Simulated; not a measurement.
Here is the system:

Pt:
```
Pt
1.0
    2.58710     0.00000     0.00000
    0.00000     2.58710     0.00000
    0.00000     0.00000     2.58710
Pt
1
Direct
  0.00000   0.00000   0.00000
```

This is the PBEsol-relaxed structure.

All from the unnamed program at the PBEsol level (PAW), unless another level is named. Predict the density of states at the Fermi level.

1.3 states/eV per atom (mean over ±0.08 eV).

What about the gap with spin–orbit coupling?

none (metallic).

Space group Pm-3m (simple cubic). The cell is a constructed one: a structure type filled with these elements; neither database checked (COD, Materials Project) lists it. It is not the phase usual at ambient conditions (space group No. 225). Symmetry was held in the PBEsol relaxation; its stability against distortions is not shown here. No spin polarisation was allowed. Scalar-relativistic: spin–orbit coupling is off unless named, which matters more the heavier the elements.

Potentials: the earlier of the program's two PAW sets. The files were generated under PBE; for other functionals the program regenerates the frozen cores, and for LDA and PBEsol the local potential too.
